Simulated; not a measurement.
**TlI: what symmetry allows forces and stress to be**

```
Tl I
1.0
     0.00000    3.67391    3.67391
     3.35702    0.00000    3.67391
     3.35702    3.67391    0.00000
Tl I
1 1
Direct
  0.98580 0.01420 0.01420
  0.51420 0.48580 0.48580
```

Method: DFT PBE, scalar-relativistic, plane waves, PAW.

Settings: cutoff 420 eV, Γ-centred mesh 8×8×8 on the computed 2-atom cell, Gaussian smearing of 0.02 eV; no spin polarisation.

This distorted cell has space group I4mm, with 8 operations.

Q: Without a calculation: in which directions can each atom feel a force?

A: A force must be left unchanged by every operation that keeps its atom in place, so it lies in the space that those operations leave fixed. Atoms that the group maps onto each other feel forces of one size.
| atom | site symmetry | operations at the site | equivalent to atom | allowed force (Cartesian) |
| --- | --- | --- | --- | --- |
| Tl1 | 4mm | 8 | 1 | along (1.00, 0.00, 0.00) |
| I2 | 4mm | 8 | 2 | along (1.00, 0.00, 0.00) |

That leaves 2 independent force components of 6, tied by 1 condition that the forces sum to zero, so 1 remains. A relaxation in this cell that keeps the symmetry moves the atoms in these directions alone.

Q: And the stress tensor?

A: It must be invariant under the point group, which leaves 2 independent components: yz, xz, xy vanish; yy = zz.

Q: Do the computed values obey this?

A: Yes. Forces (eV/Å):
```
Tl1 -0.316  0.000  0.000
I2   0.316  0.000  0.000
```

Stress (GPa, compression positive, xx yy zz yz xz xy): 3.14 -0.60 -0.60 0.00 0.00 0.00. The program imposes the same operations on density, forces and stress, so this confirms the analysis and is no independent test of the calculation.

Spin–orbit coupling is left out, which can shift energies with elements as heavy as these.

Time and hardware: the PBE single point behind this (2 atoms in its input) needed 21 s (wall time) on one thread (processor not recorded). The command was `dft run input.yaml --threads 1 --pin off --max-ram 1331MiB --backend cpu --events-out ev --progress --plain --runs-dir out`. The program was a development build.
